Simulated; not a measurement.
Mo$_{2}$Cl$_{2}$N:
```xyz
5
Lattice="3.1478 0.0000 0.0000 -1.5739 2.7261 0.0000 0.0000 0.0000 38.0000" Properties=species:S:1:pos:R:3 pbc="T T F"
Cl     0.0000     0.0000    16.0154
Mo     1.5739     0.9087    17.8860
N      0.0000     0.0000    19.0000
Mo     0.0000     1.8174    20.1140
Cl     0.0000     0.0000    21.9846
```
The layer is periodic in x and y and isolated along z.

Relaxed with PBE.

Task: Tabulate the total density of states from plane-wave PAW PBE.

Result: States/eV per cell of 5 atoms, means over 0.25 eV bins, energy of the bin centre from the Fermi level.

| E (eV) | total |
|---|---|
| -7.85 | 3.21 |
| -7.60 | 2.36 |
| -7.35 | 3.83 |
| -7.10 | 2.46 |
| -6.85 | 8.58 |
| -6.60 | 3.10 |
| -6.35 | 3.07 |
| -6.10 | 2.36 |
| -5.85 | 3.19 |
| -5.60 | 6.53 |
| -5.35 | 2.66 |
| -5.10 | 2.66 |
| -4.85 | 2.44 |
| -4.60 | 7.50 |
| -4.35 | 2.37 |
| -4.10 | 2.73 |
| -3.85 | 4.35 |
| -3.60 | 4.93 |
| -3.35 | 4.34 |
| -3.10 | 1.89 |
| -2.85 | 0.84 |
| -2.60 | 0.48 |
| -2.35 | 0.29 |
| -2.10 | 0.21 |
| -1.85 | 0.59 |
| -1.60 | 1.55 |
| -1.35 | 2.43 |
| -1.10 | 3.57 |
| -0.85 | 3.49 |
| -0.60 | 3.19 |
| -0.35 | 2.96 |
| -0.10 | 2.92 |
| 0.15 | 2.81 |
| 0.40 | 3.98 |
| 0.65 | 2.07 |
| 0.90 | 4.05 |
| 1.15 | 5.61 |
| 1.40 | 4.48 |
| 1.65 | 6.74 |
| 1.90 | 4.30 |
| 2.15 | 3.89 |
| 2.40 | 4.03 |
| 2.65 | 1.35 |
| 2.90 | 1.03 |
| 3.15 | 2.78 |
| 3.40 | 3.26 |
| 3.65 | 2.69 |
| 3.90 | 0.27 |
| 4.15 | 0.51 |
| 4.40 | 0.77 |
| 4.65 | 0.96 |

Space group P-3m1 (M2XT2 MXene (hcp sites)-type). The layer was typed in or built on a layer type; whether it exists free-standing was not checked. The cell was relaxed with PBE under the symmetry of its start; whether a distortion lowers the energy is not shown. The workflow began spin-polarised and lost its moments. Spin–orbit coupling is left out wherever it is not named.

Potentials: the later of the program's two PAW sets.
